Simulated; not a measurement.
MgTe (zinc blende, F-43m), the unnamed program at the PBE level (PAW), all energies at zero smearing, with the estimated change up to a 700 eV cutoff added, with one set of potentials and settings (totals compare only within such a set). Cell of 2 atoms (1 Te, 1 Mg): -8905.524 eV.

| element | reference phase | E (eV/atom) |
|---|---|---|
| Te | P3_221, 3 atoms in the cell | -6979.9590 |
| Mg | P6_3/mmc, 2 atoms in the cell | -1923.8026 |

Formation energy per atom, worked out: (-8905.524 − 1×(-6979.9590) − 1×(-1923.8026))/2 = -0.881 eV/atom (-85 kJ per mol of atoms), at 0 K, without zero-point energy or fitted corrections.

The cell was relaxed with PBE under the symmetry of its start. The references are the lowest solids computed at this level, not always the standard phases. Scalar-relativistic: spin–orbit coupling is off unless named, which matters more the heavier the elements.

Potentials: the later of the program's two PAW sets.
